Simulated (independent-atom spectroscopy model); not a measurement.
Calculated core-loss signals from Born partial cross sections, each subshell integrated from its own tabulated edge; fine structure, white lines and giant resonances are missing. Listed are K, p, d and f edges from 35 to 3200 eV; where a pair is split by more than 0.35 of the window only the lower edge is given, and overlap of windows is ignored. Conditions: 80 keV beam, collection semi-angle 50 mrad, window 50 eV.

Q: Every element of the compound shows at least one peak. Which elements are present, and in what ratio?

```tsv
edge (eV)	relative intensity
99	100.0
179	14.4
330	2.2
1839	0.086
2223	0.056
```

In this model the signal per atom, relative to the largest, is 1.00 for the peak at 99, 0.289 for the peak at 179.

A: ZrSi₂. Assignments: 99 Si L2,3, 179 Zr M4,5, 330 Zr M2,3, 1839 Si K, 2223 Zr L3. Intensity over signal per atom gives Si 100.0/1.00 ≈ 100, Zr 14.4/0.289 ≈ 50, in the ratio 2 : 1.
